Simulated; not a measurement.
The relaxed structure here is a generated cell of Pt: the first start was made by placing the elements on the sites of a structure type, and the end was not matched to a known phase here, so it may be hypothetical. Known forms of Pt include space group No. 225.

The end point of a relaxation of Pt. Method: PBE (plane waves to 420 eV, PAW, scalar-relativistic).

```
CELL_PARAMETERS angstrom
      0.00000     2.88752     2.88752
      2.88752     0.00000     2.88752
      2.88752     2.88752     0.00000
ATOMIC_POSITIONS crystal
  Pt 0.25000 0.25000 0.25000
  Pt 0.00000 0.00000 0.00000
```

Q: Find the space group and the Wyckoff positions (tolerance 0.01 Å).

A: Space group Fd-3m, origin choice 1 (No. 227); a = b = c = 5.775 Å, α = β = γ = 90.00°

| atom | site | symmetry | x | y | z |
|---|---|---|---|---|---|
| Pt | 8a | -43m | 0.0000 | 0.0000 | 0.0000 |

A shift of the origin by half the cell's diagonal turns this into the equivalent site 8b at (0.5000, 0.5000, 0.5000).

This is the diamond type.

Q: Give the shortest distances between elements (the closest pairs, up to four, under 3.6 Å).

A: Pt–Pt 2.50 Å.

Volume per atom: 24.08 Å³
Band gap: zero (metallic)
Density of states at the Fermi level: about 2.9 states/eV/atom (0.05 eV Fermi–Dirac broadening, 14×14×14 k-mesh)

No spin polarisation in the result. A magnetic state may lie lower.

The run could not lose the symmetry of its start, so the end can be a saddle point.

All atoms sit on sites fixed by symmetry, so only the cell could relax.
